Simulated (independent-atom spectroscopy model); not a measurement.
# Angle-resolved photoemission from 10 nm Sc on InP

Calculated: angle-resolved photoelectron peak ratio of a uniform film on a substrate, with effective attenuation lengths from TPP-2M inelastic mean free paths (nominal band gaps) corrected for elastic scattering by the single-scattering albedo, Dirac-Hartree-Slater cross sections, magic-angle geometry in the dipole approximation. Angles are from the surface normal. Film Sc (2.92 g/cm³) on InP (4.81 g/cm³), photon energy 1486.7 eV, peaks Sc 2p3/2 (film) and In 3d5/2 (substrate).

Attenuation lengths: 2.39 nm for the film peak in the film, 2.31 nm for the substrate peak in the film and 1.98 nm in the substrate.

The ratio is R = R∞·[1 − exp(−d/(L_f cos θ))]/exp(−d/(L_s cos θ)), with L_f and L_s the first two lengths and R∞ = 0.7503 the ratio of the bulk signals, which holds the third.

| emission angle (°) | film/substrate ratio |
| --- | --- |
| 0 | 56.5 |
| 10 | 60.4 |
| 20 | 74.8 |
| 30 | 111 |
| 40 | 215 |
